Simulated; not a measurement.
Relaxed-ion elastic tensor of B6P in space group R-3m (No. 166; B on 18h, B on 18h, P on 6c) in GPa (Voigt order), plane-wave PAW r²SCAN; density 2.61 g/cm³, 8.72 Å³ per atom.

```
 494  86.4  70.1  -7.9   0.0   0.0
86.4   494  70.1   7.9   0.0   0.0
70.1  70.1   428   0.0   0.0   0.0
-7.9   7.9   0.0   209   0.0   0.0
 0.0   0.0   0.0   0.0   209  -7.9
 0.0   0.0   0.0   0.0  -7.9   204
```

Task: Is the crystal mechanically stable?

Result: Yes: the smallest eigenvalue of C is 198 GPa.

Task: Work out the Voigt, Reuss and Hill averages.

Result: K_V = 208, K_R = 206, K_H = 207; G_V = 204, G_R = 203, G_H = 203 GPa.

Task: Give Young's modulus, Poisson's ratio, Pugh's ratio and the universal anisotropy index.

Result: E = 9KG/(3K + G) = 460 GPa; ν = 0.13; K/G = 1.02 (brittle by the Pugh limit of 1.75); A_U = 5G_V/G_R + K_V/K_R − 6 = 0.02.

Task: Estimate the sound speeds and the Debye temperature.

Result: v_l = √((K + 4G/3)/ρ) = 13500 m/s, v_t = √(G/ρ) = 8830 m/s, mean 9680 m/s; Θ = (h/k)(3n/4πV)^(1/3) v_m = 1400 K.

Task: How much does each axis shrink under pressure?

Result: Linear compressibilities β_i = Σ_j S_ij (j = 1 to 3): x 1.5, y 1.5, z 1.8 per TPa.

The first step of the workflow began from a Materials Project structure, measured or hypothetical; the Crystallography Open Database copy checked does not list it. Its standing as an ambient phase is unchecked. The r²SCAN relaxation kept the symmetry of its start; phonons on a q-mesh show no instability.

Potentials: the earlier of the program's two PAW sets.
